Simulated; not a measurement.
**InP3 and its competing phases**

These are results of an electronic-structure code, DFT PBE, scalar-relativistic, plane waves, PAW, not measurements. All cells share a 420 eV cutoff and Γ-centred k meshes spaced at most about 0.3 Å⁻¹ (about 0.25 or finer for metals, 2π included). No spin polarisation.

The zero of energy is the elements' standard structures at the same level; no fitted shifts are applied. The references include black phosphorus.

Temperature and zero-point effects are left out. The reference form of P is held partly by dispersion forces, which this level lacks.

The competitors are the elements and 2 reference phases of this chemical system (from databases or known types: InP, InP3), relaxed at the same level; other known phases may be missing.

The candidate was reached from: random cell.

Space group Pmmm (No. 47). a = 2.639 Å, b = 5.363 Å, c = 7.982 Å, α = 90.00°, β = 90.00°, γ = 90.00°
```csv
atom,site,symmetry,x,y,z
In,1a,mmm,0.0000,0.0000,0.0000
P,1e,mmm,0.0000,0.5000,0.0000
P,2q,mm2,0.0000,0.0000,0.3715
```

Question: Where does it stand against these competitors?

Answer: Not stable. Its formation energy is 0.638 eV/atom. The lowest competing mixture at this composition is this:

| phase | space group | source | share of atoms | ΔE_f (eV/atom) |
| --- | --- | --- | --- | --- |
| P | - | element | 0.5000 | -0.0005 |
| InP | F-43m (No. 216) | Materials Project | 0.5000 | -0.245 |

The lowest database cell of P (-0.0005) lies slightly below the reference, hence the non-zero entry.

The mixture lies at -0.123 eV/atom, and the candidate lies 0.76 eV/atom above it. The candidate matches no cell in the subsets of the Crystallography Open Database and the Materials Project at hand. The margin is far too high for a likely synthesis. The Crystallography Open Database lists this formula in another space group (No. 166). It holds P–P pairs (shortest 2.05 Å).
